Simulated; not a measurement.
CdSe (rock salt, Fm-3m) at seven volumes, PBE (plane waves, PAW), scaled uniformly. One row is withheld.

```tsv
V (Å³/atom)	P (GPa)
21.480	?
22.188	4.32
22.896	1.97
23.604	0.00
24.312	-1.65
25.020	-3.04
25.729	-4.21
```

Fit the shown pressures and predict the withheld one.

P = (3/2)B₀(x^(7/2) − x^(5/2))[1 + (3/4)(B′ − 4)(x − 1)] with x = (V₀/V)^(2/3). Least squares on the six rows gives V₀ = 23.605 Å³/atom, B₀ = 60.1 GPa, B′ = 4.82. At V = 21.480, x = 1.0649 and P = 7.12 GPa. The run itself gave 7.12 GPa.

This is a known high-pressure phase of the composition, computed here at zero pressure and temperature. The PBE relaxation kept the symmetry of its start; of distortions, only those at the zone centre were tested.

Potentials: the later of the program's two PAW sets.
